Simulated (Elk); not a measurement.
Band structure of SrMg

```
Sr Mg
1.0
     4.05167    0.00000    0.00000
    -2.02584    3.50885    0.00000
     0.00000    0.00000    5.58938
Sr Mg
1 1
Direct
  0.00000 0.00000 0.00000
  0.66667 0.33333 0.50000
```

Atoms are numbered in the order listed.

The cell is the one relaxed in the Materials Project (mp-1094774), not relaxed further here; entries there can be hypothetical.

All numbers below come from DFT, PBE, all-electron APW+lo, Dirac cores, scalar-relativistic bands (Elk 11.2.3 with local patches).

The runs use a Γ-centred 9×9×6 k mesh, Fermi–Dirac smearing of 0.0544 eV, R·Kmax = 8 on the mean sphere radius, lmax = 10, no spin polarisation; local orbitals for empty d or f shells were added to the species files; no run of a second program bears this one out, and levels, gaps and moments can depend on Elk's basis and start.

Points in fractions of the reciprocal vectors of this cell: Γ (0, 0, 0), M (0.5, 0, 0), K (0.333, 0.333, 0), A (0, 0, 0.5), L (0.5, 0, 0.5), H (0.333, 0.333, 0.5). The path joins them by straight lines in the order Γ–M–K–Γ–A–L–H–A–L; legs that retrace an earlier one aren't tabulated. Energies are in eV from the Fermi level.

(1) Is there a gap?

(2) List the levels between -5 and 5 eV at the symmetry points.

## Answers

(1) none: bands cross the Fermi level, a metal.

(2) 
Γ: -4.73, -0.48, 0.38, 2.57 (×2), 4.31 (×2)
M: -2.02, -1.29, 0.30, 0.75, 3.48, 3.69, 3.85, 4.14
K: -1.31, -0.55, -0.36, 0.81, 1.58, 3.06, 3.12, 4.78
A: -3.67, -2.94, 2.07, 2.69 (×2), 3.82 (×2)
L: -1.84, -0.55, -0.49, 0.65, 2.54, 2.76, 4.81
H: -1.21, -0.36, 0.08, 0.57, 0.90, 2.38, 4.85

Time and hardware: the Elk run behind this (2 atoms in its input) needed 3 min (wall time) on one thread of Arm Neoverse V1. Launch command: `OMP_NUM_THREADS=1 elk`. The host was shared with other jobs.
